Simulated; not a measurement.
CuI in space group P-6m2 (No. 187; Cu on 1a, I on 1f) under volume change, DFT-HSE06 with PAW potentials, shape and atoms relaxed at each volume.

| V (Å³/atom) | E − E(relaxed) (meV/atom) | P (GPa) | gap on the k-mesh (eV) |
|---|---|---|---|
| 23.215 | 28.9 | 4.44 | 0.46 |
| 23.981 | 12.0 | 2.68 | 0.61 |
| 24.746 | 2.8 | 1.22 | 0.75 |
| 25.511 | 0.0 | 0.00 | 0.88 |
| 26.277 | 2.5 | -1.01 | 1.00 |
| 27.042 | 9.4 | -1.85 | 1.11 |
| 27.807 | 19.9 | -2.55 | 1.21 |

Question: What does a third-order Birch–Murnaghan fit give for V₀, B₀ and B′?

Answer: V₀ = 25.51 Å³/atom, B₀ = 36.9 GPa, B′ = 5.2.

Question: How does the gap respond to pressure near equilibrium?

Answer: dE_g/d ln V ≈ 4.2 eV, so dE_g/dP = −(dE_g/d ln V)/B₀ ≈ -110 meV/GPa (for the gap sampled on this mesh).

The cell is a constructed one: a structure type filled with these elements; neither database checked (COD, Materials Project) lists it. It is not the phase usual at ambient conditions (space group No. 216). The HSE06 relaxation kept the symmetry of its start; whether a distortion lowers the energy is not shown. No spin polarisation was allowed. Scalar-relativistic: spin–orbit coupling is off unless named, which matters more the heavier the elements.

Potentials: the later of the program's two PAW sets.
